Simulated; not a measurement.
Input file for the program:

Input:
```yaml
crystal:
  lattice:
    - [3.3140269698, 0.0, 0.0]
    - [-1.6570134849, 2.8700315447, 0.0]
    - [0.0, 0.0, 37.0]
  periodic: [true, true, false]
  atoms:
    - { symbol: S, position: [0.3333333333, 0.6666666667, 0.4264063658] }
    - { symbol: Ta, position: [0.6666666667, 0.3333333333, 0.4692820258] }
    - { symbol: N, position: [0.0, 0.0, 0.5] }
    - { symbol: Ta, position: [0.3333333333, 0.6666666667, 0.5307179742] }
    - { symbol: S, position: [0.6666666667, 0.3333333333, 0.5735936342] }
kpoints:
  mp_grid: { grid: [24, 24, 1] }
hamiltonian:
  xc: pbe
  pseudopotentials: { kind: paw }
scf:
  occupations: { method: fermi_dirac, width: 0.1 }
phonons:
  method: dfpt
  response_accuracy: low
  eigenvectors: true
  rigid_motions: translations
```

Output (shortened):

```
zone centre: on kpoints.mp_grid the ground state, and the responses unless they are solved on pairs of k-points, stand on 157 of the mesh's 576 k-points, …
Pseudopotentials: kind: paw
Pseudopotential: S, paw, valence charge 6
Pseudopotential: Ta, paw, valence charge 13
Pseudopotential: N, paw, valence charge 5
Functional definition: PBE
Crystal: 5 atoms, lattice volume = 351.920 Å³
Basis set: ecut = 420 eV, 6987 PW (Γ), exchange–correlation on 48×48×500 points (8 copies of the dense FFT grid, shifted against one another)
Bands: 27, of which v1, the nominal top of the filled ones, is band 22 counted from 1 (21 counted from 0)
Symmetry: 12 space group operations
k-points: 157 of 576 (irreducible under 2 space group operations, time reversal used)
Initial wavefunctions: pseudopotential atomic-orbital guess
Eigensolver: davidson
Functional: x = pbe(κ = 0.804, μ = 0.2195149727645171), c = pbe(β = 0.06672455060314922)
SCF iter   1: F=—  HF=-22057.817110 eV  |F-HF|=—  |Δ(HF+E_count)|=         —  Δρ=2.43e-3  dr2=1.00e-1  ethr=1.77e-3  ⟨swp⟩=12.7  Hψ=32680  notcnv=0
all-band conjugate gradients solve this SCF's bands
preconditioner: auto → LDOS
SCF iter   2: F=—  HF=-22057.821322 eV  |F-HF|=—  |Δ(HF+E_count)|=   4.21e-3  Δρ=1.79e-3  dr2=7.83e-2  ethr=2.33e-4  ⟨swp⟩=4.4  Hψ=11508  notcnv=0
SCF iter   3: F=—  HF=-22057.810749 eV  |F-HF|=—  |Δ(HF+E_count)|=   1.06e-2  Δρ=3.78e-4  dr2=1.42e-3  ethr=1.82e-4  ⟨swp⟩=2.8  Hψ=6169  notcnv=0
SCF iter   4: F=—  HF=-22057.810704 eV  |F-HF|=—  |Δ(HF+E_count)|=   4.50e-5  Δρ=1.06e-4  dr2=2.57e-5  ethr=3.31e-6  ⟨swp⟩=4.2  Hψ=10663  notcnv=0
SCF iter   5: F=—  HF=-22057.810723 eV  |F-HF|=—  |Δ(HF+E_count)|=   1.94e-5  Δρ=2.68e-5  dr2=1.25e-6  ethr=5.98e-8  ⟨swp⟩=3.6  Hψ=10411  notcnv=0
SCF iter   6: F=—  HF=-22057.810534 eV  |F-HF|=—  |Δ(HF+E_count)|=   1.90e-4  Δρ=5.61e-6  dr2=9.35e-8  ethr=2.90e-9  ⟨swp⟩=3.6  Hψ=10654  notcnv=0
SCF iter   7: F=—  HF=-22057.810534 eV  |F-HF|=—  |Δ(HF+E_count)|=   2.10e-7  Δρ=1.92e-6  dr2=9.22e-9  ethr=2.17e-10  ⟨swp⟩=3.6  Hψ=9555  notcnv=0
SCF iter   8: F=—  HF=-22057.810534 eV  |F-HF|=—  |Δ(HF+E_count)|=   5.69e-8  Δρ=6.63e-7  dr2=1.64e-9  ethr=2.14e-11  ⟨swp⟩=3.5  Hψ=9651  notcnv=0
SCF iter  10: F=-22057.810534 eV  HF=-22057.810534 eV  |F-HF|=7.28e-12  |Δ(HF+E_count)|=   1.91e-9  Δρ=3.28e-8  dr2=2.58e-12  ethr=1.00e-12  ⟨swp⟩=17.3  Hψ=39471  notcnv=0
SCF 1 converged in 10 iterations: F = -22057.810534 eV  dr2 = 2.58e-12
DFPT response loops at Γ: preconditioner auto → none (partly filled bands, converged f_vac=0.754); β = 0.50; Broyden in place of MSR1
SCF converged after 10 iterations
Free energy (F): -22057.810534 eV
Harris-Foulkes:  -22057.810534 eV  (|F-HF|=7.28e-12)
Internal energy: -22057.763940 eV  (E = F + TS)
E sigma→0 (E₀):  -22057.787237 eV
Entropy (-TS):   -0.046594 eV (-9.319 meV/atom)
Fermi energy:    -5.092468 eV
--- Per-component energies (eV) ---
  E_band       = -1100.000518
  E_kinetic    = 1078.319232
  E_local      = -128730.592697  (includes V_loc(G=0)·N_el)
  E_nonlocal   = 131.026831
  E_hartree    = 63668.988807
  E_xc         = -692.835525
  E_vxc        = -661.547119  (∫ρ·V_xc dr)
  E_paw        = -18121.112354  (= ΣΔE_a)
  E_vpaw       = -255.184897  (= ΣTr[D̂ρ^β])
  E_aug_tail   = 0.000371  (compensation charges beyond the density's cutoff)
  E_ewald      = 60608.441395
  E_smearing   = -0.046594  (= −TS)
  E_closure    = 0.000000  (closes the sum)
  Σ components = -22057.810534   (vs F -22057.810534, Δ=0.00e0)
  [band-id]    e_kinetic+e_local+e_nonlocal+2·e_hartree+e_vxc+e_vpaw+e_augmentation_tail = -1100.000666   (vs E_band -1100.000518, Δ=-1.48e-4)
--- Band table (eV; the first three rows and the last of 157) ---
  k-point 0: bands = ["-74.1647", "-74.1150", "-40.9532", "-40.6169", "-40.6169", "-40.5190", "-40.5190", "-40.4307", "-22.3150", "-19.2178", "-18.7716", "-13.1730", "-11.8428", "-11.8428", "-9.7600", "-7.9418", "-7.7583", "-7.7583", "-6.4932", "-6.4932", "-6.2660", "-6.2660", "-5.4001", "-4.4239", "-3.6664", "-3.6664", "-2.5982"]
  k-point 1: bands = ["-74.1642", "-74.1149", "-40.9516", "-40.6254", "-40.6194", "-40.5235", "-40.5192", "-40.4291", "-22.2960", "-19.1994", "-18.7711", "-13.1409", "-11.8813", "-11.8312", "-9.6931", "-8.2264", "-7.7496", "-7.5660", "-6.7937", "-6.7270", "-6.1708", "-6.0347", "-5.3428", "-4.3371", "-3.6796", "-3.6389", "-2.5118"]
  k-point 2: bands = ["-74.1629", "-74.1147", "-40.9473", "-40.6491", "-40.6264", "-40.5364", "-40.5200", "-40.4253", "-22.2408", "-19.1455", "-18.7680", "-13.0466", "-11.9777", "-11.7984", "-9.5187", "-8.6289", "-7.7319", "-7.4680", "-7.2411", "-7.0166", "-6.2465", "-5.7509", "-5.1852", "-4.1329", "-3.6583", "-3.5436", "-2.4538"]
  k-point 156: bands = ["-74.1326", "-74.1161", "-40.9726", "-40.9102", "-40.8225", "-40.6354", "-40.5645", "-40.4609", "-21.4951", "-18.0283", "-18.0187", "-12.8078", "-11.9377", "-11.3606", "-10.4091", "-10.1570", "-9.1380", "-9.1302", "-8.7884", "-8.4564", "-5.9678", "-5.4099", "-3.6116", "-2.9461", "-2.5822", "-2.0729", "-1.5672"]
  band table: 27 of 27 bands, residual norms ≤ 1.0e-3 eV
--- Phonons (Γ-DFPT): 6 representative perturbations + reference, on 157 of 576 k-points (Σ response iterations 26) ---
  k mesh reduced under 2 symmetry operations, with k and −k counted as one. Each operation leaves every solved perturbation unchanged …
  ASR residual: 3.524e-4 → 0.000e0 eV/Å²; symmetrization residual: 6.045e-5 eV/Å²
  ASR residual per site (eV/Å²): 1.14e-4 3.52e-4 2.31e-4 3.52e-4 1.14e-4
  Γ frequencies (cm⁻¹): 0.00 0.00 0.00 103.19 103.19 168.83 255.43 255.43 267.44 267.44 353.70 379.87 444.11 535.92 535.92
  non-analytic LO–TO correction: not included (Born effective charges unavailable; polar crystals: no LO–TO splitting at Γ)
```

Cost: very roughly 30 core-minutes on shared cores.

Space group P-3m1 (M2XT2 MXene (fcc sites)-type). The layer was typed in or built on a layer type; whether it exists free-standing was not checked. Symmetry was held in the PBE relaxation; the Γ frequencies are all real, so it is stable against small distortions within this cell, but those that need a larger cell were not tested. The run is not spin-polarised. With an odd number of electrons in the cell and no spin polarisation, the count alone makes it a metal. As this level gives no gap, phonon frequencies hold no LO–TO term and depend on the k-mesh and smearing (Fermi–Dirac, 0.1 eV here). Scalar-relativistic: spin–orbit coupling is off unless named, which matters more the heavier the elements.

Potentials: the later of the program's two PAW sets.

The program is a plane-wave DFT code.
